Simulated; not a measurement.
Calculated with an electronic-structure code: NaCS, settings compared

The input file (plane waves):

```yaml
crystal:
  lattice:
    - [3.954582, 0.0, 0.0]
    - [0.0, 3.954582, 0.0]
    - [0.0, 0.0, 6.365564]
  atoms:
    - { symbol: C, position: [0.0, 0.5, 0.6493] }
    - { symbol: C, position: [0.5, 0.0, 0.3507] }
    - { symbol: Na, position: [0.0, 0.0, 0.0] }
    - { symbol: Na, position: [0.5, 0.5, 0.0] }
    - { symbol: S, position: [0.0, 0.5, 0.2056] }
    - { symbol: S, position: [0.5, 0.0, 0.7944] }
  symmetry: { tolerance: 0.0003 }
kpoints:
  mp_grid: { grid: [5, 5, 3], shift: [0, 0, 0] }
magnetization:
  spin_polarized: false
scf:
  occupations: { method: fermi_dirac }
hamiltonian:
  pseudopotentials: { kind: paw }
  xc: pbe
basis:
  ecutwfc: 420
output:
  forces: true
  stress: true
  eigenvalues: true
relax:
  max_steps: 40
  cell: {}
```

Launch command:

```bash
dft run input.yaml --threads 1 --pin off --max-ram 2560MiB --backend cpu --events-out ev --progress --plain --runs-dir out
```

Origin of the cell: a known structure type with other elements, at an estimated volume, so it need not be a known compound.

The smearing width isn't typed, so it takes its default of 0.1 eV.

Output of this run (shortened):

```
SCF iter   1: F=—  HF=-5265.402779 eV  Δρ=5.68e-3  dr2=4.66e-2
SCF iter   2: F=—  HF=-5265.395840 eV  Δρ=3.24e-3  dr2=1.66e-2
SCF iter   3: F=—  HF=-5265.393352 eV  Δρ=9.27e-4  dr2=1.20e-3
SCF iter   4: F=—  HF=-5265.393034 eV  Δρ=3.77e-4  dr2=3.71e-4
SCF iter   5: F=—  HF=-5265.392967 eV  Δρ=1.68e-4  dr2=4.50e-5
SCF iter   6: F=—  HF=-5265.392935 eV  Δρ=4.30e-5  dr2=4.33e-6
SCF iter   7: F=—  HF=-5265.392937 eV  Δρ=1.61e-5  dr2=3.14e-7
SCF iter   8: F=-5265.392937 eV  HF=-5265.392937 eV  Δρ=4.03e-6  dr2=1.25e-8
relax step   1: F+E_penalty+E_count = -5265.392937 eV  Δ(F+E_penalty+E_count) = +0.000e0 eV  max|allowed force component| = 4.693e0 eV/Å  Δτ_max = 0.0000 Å  P = +9.094 GPa  Ω = 99.549 Å³  (8 […]
relax step   2: F+E_penalty+E_count = -5267.099303 eV  Δ(F+E_penalty+E_count) = -1.706e0 eV  max|allowed force component| = 3.955e0 eV/Å  Δτ_max = 0.1946 Å  P = +3.330 GPa  Ω = 98.708 Å³  ene […]
relax step   3: F+E_penalty+E_count = -5268.695938 eV  Δ(F+E_penalty+E_count) = -1.597e0 eV  max|allowed force component| = 3.706e0 eV/Å  Δτ_max = 0.1995 Å  P = -1.480 GPa  Ω = 97.312 Å³  ene […]
relax step   4: F+E_penalty+E_count = -5270.537462 eV  Δ(F+E_penalty+E_count) = -1.842e0 eV  max|allowed force component| = 3.678e0 eV/Å  Δτ_max = 0.1949 Å  P = -4.309 GPa  Ω = 94.592 Å³  ene […]
relax step   5: F+E_penalty+E_count = -5272.636503 eV  Δ(F+E_penalty+E_count) = -2.099e0 eV  max|allowed force component| = 2.821e0 eV/Å  Δτ_max = 0.1951 Å  P = -0.641 GPa  Ω = 91.305 Å³  ene […]
[… 8 lines left out …]
relax step  14: F+E_penalty+E_count = -5275.635557 eV  Δ(F+E_penalty+E_count) = -1.459e-1 eV  max|allowed force component| = 2.166e-2 eV/Å  Δτ_max = 0.0000 Å  P = +1.373 GPa  Ω = 108.554 Å³  stress off target by 2.06e0 GPa […]
relax step  15: F+E_penalty+E_count = -5275.675689 eV  Δ(F+E_penalty+E_count) = -4.013e-2 eV  max|allowed force component| = 2.778e-2 eV/Å  Δτ_max = 0.0179 Å  P = +0.618 GPa  Ω = 112.051 Å³ […]
relax step  16: F+E_penalty+E_count = -5275.683781 eV  Δ(F+E_penalty+E_count) = -8.091e-3 eV  max|allowed force component| = 6.527e-3 eV/Å  Δτ_max = 0.0261 Å  P = +0.091 GPa  Ω = 114.921 Å³ […]
relax step  17: F+E_penalty+E_count = -5275.683632 eV  Δ(F+E_penalty+E_count) = +1.482e-4 eV  max|allowed force component| = 7.061e-4 eV/Å  Δτ_max = 0.0061 Å  P = +0.006 GPa  Ω = 115.292 Å³ […]
relax step  18: F+E_penalty+E_count = -5275.688987 eV  Δ(F+E_penalty+E_count) = -5.355e-3 eV  max|allowed force component| = 2.018e-3 eV/Å  Δτ_max = 0.0000 Å  P = +0.012 GPa  Ω = 115.292 Å³  stress off target by 3.50e-2 GPa […]
SCF 18 converged in 6 iterations: F = -5275.688987 eV  dr2 = 1.91e-11
basis re-selected at this cell: Δ(F+E_penalty+E_count) = -5.355e-3 eV, ΔP = +0.005 GPa vs the last step (what re-selecting the basis moved, of the pressure what is left beyond the Pulay corre […]
SCF converged after 6 iterations
Free energy (F): -5275.688987 eV
Harris-Foulkes:  -5275.688987 eV  (|F-HF|=2.73e-12)
Internal energy: -5275.616928 eV  (E = F + TS)
E sigma→0 (E₀):  -5275.652957 eV
Entropy (-TS):   -0.072059 eV (-12.010 meV/atom)
Fermi energy:    4.151017 eV
--- Per-component energies (eV) ---
  E_band       = -478.068518
  E_kinetic    = 619.028356
  E_local      = -3161.027265  (includes V_loc(G=0)·N_el)
  E_nonlocal   = 343.949971
  E_hartree    = 1103.969136
  E_xc         = -363.573708
  E_vxc        = -387.481420  (∫ρ·V_xc dr)
  E_paw        = -1923.508576  (= ΣΔE_a)
  E_vpaw       = -100.476400  (= ΣTr[D̂ρ^β])
  E_aug_tail   = -0.000071  (compensation charges beyond the density's cutoff)
  E_ewald      = -1894.454770
  E_smearing   = -0.072059  (= −TS)
  Σ components = -5275.688987   (vs F -5275.688987, Δ=0.00e0)
--- Forces (eV/Å), atoms counted from 1 ---
  atom   1  C      0.000000     0.000000    -0.000727
  atom   2  C     -0.000000    -0.000000     0.000727
  atom   3  Na    -0.000000    -0.000000    -0.000000
  atom   4  Na     0.000000     0.000000    -0.000000
  atom   5  S     -0.000000    -0.000000     0.002018
  atom   6  S      0.000000     0.000000    -0.002018
  max |Σ_I F_I| component: 4.34e-19 eV/Å
--- Stress (GPa, compression-positive) ---
        0.034957       0.000000      -0.000000
        0.000000       0.034957      -0.000000
       -0.000000      -0.000000      -0.034423
  P = ⅓ Tr σ = 0.0118 GPa (0.118 kbar)
--- Relaxed structure (16 steps of the walk, 16 accepted, 2 SCFs on fresh bases) ---
  F+E_penalty+E_count = -5275.688987 eV   max|allowed force component| = 2.018e-3 eV/Å   (the final SCF, on the basis selected at the relaxed cell)
  cell:  # Å, volume = 115.2919 Å³
    - [4.923028, 0.0, 0.0]
    - [0.0, 4.923028, 0.0]
    - [0.0, 0.0, 4.757013]
  atoms:
    - { symbol: C, position: [0.0, 0.5, 0.721508] }
    - { symbol: C, position: [0.5, 0.0, 0.278492] }
    - { symbol: Na, position: [0.0, 0.0, 1.124e-18] }
    - { symbol: Na, position: [0.5, 0.5, 1.124e-18] }
    - { symbol: S, position: [0.0, 0.5, 0.387696] }
    - { symbol: S, position: [0.5, 0.0, 0.612304] }
```

The same input was run again with these changes:

1. `scf.algorithm` default → direct_min; `scf.lower_state_search` default → light; `scf.occupations.method` fermi_dirac → tetrahedron_uncorrected
2. `hamiltonian.dispersion` default → d3bjatm
3. `scf.mixing.algorithm` default → msr1; `scf.mixing.beta` default → 0.7; `scf.mixing.ndim` default → 4
4. `hamiltonian.dispersion` default → d3bj

```csv
run,end,SCF iterations,volume (Å³/atom),max force component (eV/Å),moment (μB),ΔE(σ→0) (meV/atom)
base,converged,121,19.22,0.002,–,0
1,input refused,0,–,–,–,–
2,converged,169,18.96,0.000,–,–
3,converged,120,19.22,0.002,–,0.00
4,converged,180,18.90,0.002,–,–
```

Energies are compared only where functional, datasets, charge and starting cell are the same.

Caveats of the base run: no dispersion correction, so spacings can come out too large where layers or molecules are weakly bound; the k mesh is coarse if the cell is a metal; the relaxation held the start's symmetry, so the end may be a saddle point.

The base run ran for 41 s of wall time on 1 CPU thread(s) of a shared host, from the program's own first density.
